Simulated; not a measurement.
One stationary structure of VPt₂. Method: PBEsol (plane waves to 420 eV, PAW, scalar-relativistic).

```xyz
3
Lattice="-1.3539 1.8918 4.1509 1.3539 -1.8918 4.1509 1.3539 1.8918 -4.1509" Properties=species:S:1:pos:R:3 pbc="T T T"
V      0.0000     0.0000     0.0000
Pt     0.0000     0.0000     5.4854
Pt     0.0000     0.0000     2.8163
```

Find the space group and the Wyckoff positions (tolerance 0.01 Å).

Space group Immm (No. 71); a = 2.708 Å, b = 3.784 Å, c = 8.302 Å, α = β = γ = 90.00°

```csv
atom,site,symmetry,x,y,z
V,2a,mmm,0.0000,0.0000,0.0000
Pt,4i,mm2,0.0000,0.0000,0.3392
```

This is the AFLOW prototype AB2_oI6_71_a_g (as in MoPt2).

Give the shortest distances between elements (the closest pairs, up to four, under 3.6 Å).

Pt–Pt 2.67 Å; Pt–V 2.68 Å; V–V 2.71 Å.

* **Volume per atom**: 14.17 Å³
* **Density**: 17.22 g/cm³
* **Band gap**: no gap (metallic)
* **Magnetic moment**: zero (the starting moments vanished)

No spin polarisation in the result: the starting moments vanished.

The run could not lose the symmetry of its start; a randomly shaken copy of 3 atoms returns to this structure.
